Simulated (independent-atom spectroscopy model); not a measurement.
## X-ray fluorescence of Mn₃C

Material: Mn₃C, density 7.994 g/cm³ (from a DFT-relaxed cell). Calculated with the Sherman equation for a thick sample under monochromatic light: primary fluorescence only, ideal detector. Only a fixed set of main lines is modelled (Kα, Kβ; from Sc Lℓ, Lη, Lα, Lβ1-4,6,15, Lγ1-3; from Gd Mα and Mβ, which are rough), and Siegbahn partners within 80 eV are merged at their weighted mean. Lines under 1 keV or 0.3 % are left out.

Conditions: 12 keV photons, incidence 45°, take-off 45° from the surface.

```csv
energy (keV),assignment,relative intensity,depth (μm)
5.895,"Mn Kα1,2",100.0,5.6
6.490,"Mn Kβ1,3",15.0,6.2
```

The depth is the 1/e sampling depth of each line in this geometry.

No peak is listed for C: its lines are not excited, lie outside the range or fall under the cut.
